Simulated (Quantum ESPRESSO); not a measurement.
pw.x input (Quantum ESPRESSO 7.5; PBE, PseudoDojo standard norm-conserving files, scalar-relativistic):

```
&CONTROL
  calculation = 'scf'
  pseudo_dir = './pseudo'
  outdir = './out'
  tprnfor = .true.
  tstress = .true.
/
&SYSTEM
  ibrav = 0
  nat = 4
  ntyp = 3
  ecutwfc = 102.0
  ecutrho = 408.0
  occupations = 'smearing'
  smearing = 'fd'
  degauss = 0.002
  nbnd = 37
/
&ELECTRONS
  conv_thr = 4e-10
/
ATOMIC_SPECIES
S 32.0600 S.upf
Cd 112.4140 Cd.upf
Te 127.6000 Te.upf
CELL_PARAMETERS angstrom
  4.348114014141   0.000000000000   0.000000000000
 -2.174057007070   3.765577194797   0.000000000000
  0.000000000000   0.000000000000   7.139711806000
ATOMIC_POSITIONS crystal
S   0.666666667000   0.333333333000   0.119755730700
Cd   0.666666667000   0.333333333000   0.472064604300
Cd   0.000000000333   0.000000000000   0.025183405500
Te   0.000000000333   0.000000000000   0.630996259600
K_POINTS automatic
9 9 4 0 0 0
```

End of the output:

```

[...]
     the Fermi energy is     7.9916 ev
!    total energy              =    -933.05944709 Ry
     estimated scf accuracy    <          4.0E-10 Ry
     smearing contrib. (-TS)   =      -0.00001717 Ry
     internal energy E=F+TS    =    -933.05942992 Ry
     The total energy is F=E-TS. E is the sum of the following terms:
     one-electron contribution =    -617.46864513 Ry
     hartree contribution      =     321.87361614 Ry
     xc contribution           =    -152.37553127 Ry
     ewald contribution        =    -485.08886966 Ry
     convergence has been achieved in  10 iterations
     Forces acting on atoms (cartesian axes, Ry/au):
     atom    1 type  1   force =     0.00000000    0.00000000   -0.00202367
     atom    2 type  2   force =     0.00000000   -0.00000000   -0.00006455
     atom    3 type  2   force =     0.00000000    0.00000000   -0.00024605
     atom    4 type  3   force =     0.00000000    0.00000000    0.00233428
     Total force =     0.003100     Total SCF correction =     0.000129
     Computing stress (Cartesian axis) and pressure
          total   stress  (Ry/bohr**3)                   (kbar)     P=       26.78
   0.00017944  -0.00000000   0.00000000           26.40       -0.00        0.00
  -0.00000000   0.00017944   0.00000000           -0.00       26.40        0.00
   0.00000000   0.00000000   0.00018726            0.00        0.00       27.55
```
In a gapped system the printed Fermi energy is only some level inside the gap.

Spin-orbit coupling is not included.

Geometry relaxed with PBEsol.
